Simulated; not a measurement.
## Relaxing a structure of NiSb

The start is a database structure of NiSb (Materials Project). The structure is fully relaxed (lattice and positions, P = 0) with PBE (plane waves to 420 eV, PAW, scalar-relativistic). The first steps use a coarse 10×10×7 k-mesh.

Starting cell:
```yaml
crystal:
  lattice:
    - [3.92967, 0.00000, 0.00000]
    - [-1.96484, 3.40319, 0.00000]
    - [0.00000, 0.00000, 5.11619]
  atoms:
    - { symbol: Ni, position: [0.00000, 0.00000, 0.00000] }
    - { symbol: Ni, position: [0.00000, 0.00000, 0.50000] }
    - { symbol: Sb, position: [0.33333, 0.66667, 0.25000] }
    - { symbol: Sb, position: [0.66667, 0.33333, 0.75000] }
```
Spin-polarised start, with parallel moments on Ni.

| Property | Value |
|---|---|
| Outcome | The space group stays P6₃/mmc (No. 194) (the run could not lower it); the end is NiAs type, with 4 atoms in the primitive cell |
| Energy released | 0.01 eV/atom |
| Volume change | +3.2 %, from 17.11 to 17.66 Å³/atom |
| Shortest distances (start → end) | The closest pairs of elements (up to four, under 3.6 Å), start → end: Ni–Ni 2.56 → 2.58 Å; Ni–Sb 2.60 → 2.63 Å; Sb–Sb 3.42 → 3.45 Å |
| Moments at the end | zero (the starting moments vanished) |
| Optimiser moves | 7 |

Relaxed structure:

```cif
data_Ni2Sb2
_chemical_formula_sum 'Ni2 Sb2'
_space_group_name_H-M_alt 'P63/mmc'
_space_group_IT_number 194
_space_group_name_Hall '-P 6c 2c'
_cell_length_a 3.97588
_cell_length_b 3.97588
_cell_length_c 5.16003
_cell_angle_alpha 90.000
_cell_angle_beta 90.000
_cell_angle_gamma 120.000
loop_
_atom_site_label
_atom_site_type_symbol
_atom_site_symmetry_multiplicity
_atom_site_Wyckoff_symbol
_atom_site_fract_x
_atom_site_fract_y
_atom_site_fract_z
_atom_site_occupancy
Ni1 Ni 2 a 0.00000 0.00000 0.00000 1
Sb1 Sb 2 c 0.33333 0.66667 0.25000 1
```

Final values are on a 14×14×9 k-mesh of the relaxed cell. No spin polarisation in the result: the starting moments vanished. A magnetic state may lie lower.

The run could not lose the symmetry of its start; a randomly shaken copy of 4 atoms returns to this structure.

All atoms sit on sites fixed by symmetry, so only the cell could relax.
